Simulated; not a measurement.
WN (rock salt, Fm-3m) at seven volumes, r²SCAN in a plane-wave PAW code, scaled uniformly. One row is withheld.

```json
[
 {"V (Å³/atom)": "9.250", "P (GPa)": "43.71"},
 {"V (Å³/atom)": "9.555", "P (GPa)": "26.68"},
 {"V (Å³/atom)": "9.860", "P (GPa)": "12.25"},
 {"V (Å³/atom)": "10.164", "P (GPa)": "0.00"},
 {"V (Å³/atom)": "10.469", "P (GPa)": "-10.39"},
 {"V (Å³/atom)": "10.774", "P (GPa)": "?"},
 {"V (Å³/atom)": "11.079", "P (GPa)": "-26.66"}
]
```

### Question
Fit the shown pressures and predict the withheld one.

### Answer
P = (3/2)B₀(x^(7/2) − x^(5/2))[1 + (3/4)(B′ − 4)(x − 1)] with x = (V₀/V)^(2/3). Least squares on the six rows gives V₀ = 10.165 Å³/atom, B₀ = 375 GPa, B′ = 4.48. At V = 10.774, x = 0.9620 and P = -19.16 GPa. The run itself gave -19.20 GPa.

A made-up cell: these elements were put on the sites of a structure type; the Crystallography Open Database files this formula in space group No. 225, but the cells were not matched. Whether it is the stable phase at ambient conditions was not checked. The cell was relaxed with r²SCAN under the symmetry of its start. At this level the phase is mechanically unstable. No spin polarisation was allowed. Its formation energy is positive at this level, so the cell may be metastable or incomplete. Spin–orbit coupling is left out wherever it is not named.

Potentials: the later of the program's two PAW sets.
